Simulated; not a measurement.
A starting guess for HfGeO₃:

```xyz
5
Lattice="4.0558 0.0000 0.0000 0.0000 4.0558 0.0000 0.0000 0.0000 4.4807" Properties=species:S:1:pos:R:3 pbc="T T T"
Hf     2.0279     2.0279     2.6101
Ge     0.0000     0.0000     0.5538
O      0.0000     2.0279     2.2142
O      2.0279     0.0000     2.2142
O      2.0279     2.0279     4.4618
```

What pressure and largest force component does plane-wave PAW PBEsol find here?

-7.3 GPa and 2.57 eV/Å.

Cell and atoms are relaxed under the start's symmetry. What changes?

The volume shrinks by 8.0 % and the energy changes by -189 meV/atom; space group P4mm. Structure at the end of this first relaxation, on a coarse k-mesh:
```xyz
5
Lattice="3.9960 0.0000 0.0000 0.0000 3.9960 0.0000 0.0000 0.0000 4.2463" Properties=species:S:1:pos:R:3 pbc="T T T"
Hf     1.9980     1.9980     2.4164
Ge     0.0000     0.0000     0.8068
O      0.0000     1.9980     1.9334
O      1.9980     0.0000     1.9334
O      1.9980     1.9980     4.3333
```

The start of the workflow was typed in or built on a structure type; neither database checked (COD, Materials Project) lists it. Whether it is the stable phase at ambient conditions was not checked. Symmetry was held in the PBEsol relaxation; its stability against distortions is not shown here. No spin polarisation was allowed. Spin–orbit coupling is left out wherever it is not named.

Potentials: the later of the program's two PAW sets.
